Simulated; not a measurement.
Values for one crystal, relaxed and computed with r²SCAN in a plane-wave PAW code; other levels are named.

- Volume per atom = 14.53 Å³
- Band gap = 1.27 eV (indirect)
- Valence-band maximum = off the standard path, at k = (-0.031, 0.031, 0.344)
- Smallest direct gap on the standard path = 1.36 eV
- Conduction-band minimum = at K (2 equivalent valleys)

**Question.** Which of these materials gives this?
(A) Ho2CF2, P-3m1 (Ho on 2d, C on 1a, F on 2d)
(B) BeS, zinc blende
(C) PbF2, fluorite
(D) ScTlTe2, R-3m (Sc on 3a, Tl on 3b, Te on 6c)

**Answer.** A, Ho2CF2, P-3m1 (Ho on 2d, C on 1a, F on 2d)

The first step of the workflow began from a Materials Project structure, measured or hypothetical; the Crystallography Open Database copy checked does not list it. Its standing as an ambient phase is unchecked. Symmetry was held in the r²SCAN relaxation; whether a distortion lowers the energy is not shown. Spin order of the final state: ferromagnetic, the only order run, not a proven ground state. Caveat: open 4f shells can settle in a state that is not the lowest. Other orbital occupations within this spin state were not tried. No Hubbard U is applied. Scalar-relativistic: spin–orbit coupling is off unless named, which matters more the heavier the elements.

Potentials: the later of the program's two PAW sets.
